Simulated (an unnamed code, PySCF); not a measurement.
A molecule has these computed properties:

* **atomisation energy (CCSD(T)/CBS(def2-TZVPP,def2-QZVPP) + [CCSDT(Q) - CCSD(T)]/def2-TZVPP, the unnamed code; electronic, to ground-state atoms. No spin-orbit coupling)**: 143.0 kcal/mol
* **mean static polarisability (PBE/def2-TZVPD, PySCF; gas phase, geometry r2SCAN-D4/def2-SVP)**: 116 bohr³
* **dipole moment (M06-2X/def2-TZVPD, PySCF; gas phase, geometry r2SCAN-D4/def2-SVP)**: 1.60 D
* **mean static polarisability (r2SCAN/def2-TZVPD, PySCF; gas phase, geometry B3LYP-D3(BJ)/def2-SVP)**: 113 bohr³
* **orbital gap (M06-2X/def2-TZVPD, PySCF; gas phase, geometry r2SCAN-D4/def2-SVP)**: 5.70 eV
* **highest occupied level (r2SCAN/def2-TZVPD, PySCF; gas phase, geometry B3LYP-D3(BJ)/def2-SVP)**: -6.61 eV
* **orbital gap (PBE/def2-TZVPD, PySCF; gas phase, geometry r2SCAN-D4/def2-SVP)**: 2.33 eV
* **orbital gap (r2SCAN/def2-TZVPD, PySCF; gas phase, geometry B3LYP-D3(BJ)/def2-SVP)**: 2.55 eV
* **dipole moment (r2SCAN/def2-TZVPD, PySCF; gas phase, geometry B3LYP-D3(BJ)/def2-SVP)**: 1.37 D

Task: Which substance is it?
A) GeI2 (SMILES [I][Ge][I])
B) Cl2Ge (SMILES [Cl][Ge][Cl])
C) H3GeISi (SMILES [SiH3][Ge][I])
D) AgI (SMILES [Ag][I])

Result: A, GeI2 (SMILES [I][Ge][I]). The others differ: Cl2Ge (SMILES [Cl][Ge][Cl]) has mean static polarisability 63.4 bohr³ (PBE/def2-TZVPD, PySCF; gas phase, geometry PBE0-D3(BJ)/def2-TZVP) and orbital gap 3.21 eV (PBE/def2-TZVPD, PySCF; gas phase, geometry PBE0-D3(BJ)/def2-TZVP); H3GeISi (SMILES [SiH3][Ge][I]) has orbital gap 1.39 eV (PBE/def2-TZVPD, PySCF; gas phase, geometry B3LYP-D3(BJ)/def2-SVP) and orbital gap 1.64 eV (r2SCAN/def2-TZVPD, PySCF); AgI (SMILES [Ag][I]) has dipole moment 5.74 D (M06-2X/def2-TZVPD, PySCF; gas phase, geometry B3LYP-D3(BJ)/def2-TZVP) and atomisation energy 62.0 kcal/mol (CCSD(T)/CBS(def2-TZVPP,def2-QZVPP) + [CCSDT(Q) - CCSD(T)]/def2-TZVPP, the unnamed code).
